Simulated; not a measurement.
Problem. Each is relaxed and computed with PBE in a plane-wave PAW code. Which is the only metal?
(A) GeS, P4/nmm (Ge on 2c, S on 2a)
(B) YGe2, P4/mmm (Ge on 2f, Y on 1b)
(C) SiGe, Pmma (Si on 2e, Si on 2f, Ge on 2e, Ge on 2f)
(D) GeS2, R-3m (Ge on 3a, S on 6c)

Solution. B, YGe2, P4/mmm (Ge on 2f, Y on 1b). YGe2: metal; SiGe: gap 0.37 eV (indirect); GeS: gap 0.53 eV (indirect); GeS2: gap 0.67 eV (indirect). Constructed cells (a structure type filled with these elements, in neither database checked): YGe2, P4/mmm (Ge on 2f, Y on 1b); GeS, P4/nmm (Ge on 2c, S on 2a); GeS2, R-3m (Ge on 3a, S on 6c). Typed or built starts, not in the databases checked: SiGe, Pmma (Si on 2e, Si on 2f, Ge on 2e, Ge on 2f). Weakly bound layers, chains or molecules computed without a dispersion correction, so cells and soft constants are ill determined: GeS, P4/nmm (Ge on 2c, S on 2a); GeS2, R-3m (Ge on 3a, S on 6c). All cells were relaxed under the symmetry of their starts (and spin orders); stability against distortions was not tested throughout. Rows with no word on spin ran without spin polarisation. Scalar-relativistic: spin–orbit coupling is off unless named, which matters more the heavier the elements.

Potentials: the later of the program's two PAW sets.
